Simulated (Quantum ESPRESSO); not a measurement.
## Electric field gradients in Na3BrO

```
Na3BrO
1.0
    4.53313     0.00000     0.00000
    0.00000     4.53313     0.00000
    0.00000     0.00000     4.53313
Na Br O
3 1 1
Direct
  0.00000   0.50000   0.50000
  0.50000   0.00000   0.50000
  0.50000   0.50000   0.00000
  0.00000   0.00000   0.00000
  0.50000   0.50000   0.50000
```
The geometry is a computed Materials Project entry, not a measured one. It is Na3BrO in Pm-3m; whether this form has been observed was not checked. Stability against distortions was not tested.

Computed: field gradients by a PBE PAW density (pw.x of a modified build of Quantum ESPRESSO, JTH datasets) with the all-electron reconstruction of Petrilli and co-workers, 30 Ha, k-mesh 5×5×5 through Γ.

| site | site symmetry | Vzz (10²¹ V/m²) | η_Q | ∣C_Q∣ (MHz) |
|---|---|---|---|---|
| Na (atoms 1, 2, 3) | 4/mmm | -4.38 | 0.00 | 11.0 (²³Na) |
| Br (atom 4) | m-3m | 0 | – | 0 (⁷⁹Br) |
| O (atom 5) | m-3m | 0 | – | 0 (¹⁷O) |

Quadrupole moments taken as inputs (sizes, barn, from the tables of PySCF and pymatgen): ²³Na 0.104, ⁷⁹Br 0.313, ¹⁷O 0.0256.

Principal values are ordered |Vxx| ≤ |Vyy| ≤ |Vzz|, η = (Vxx − Vyy)/Vzz, and C_Q = eQVzz/h is given by its size. Cores are frozen. Na had no test against all-electron runs.
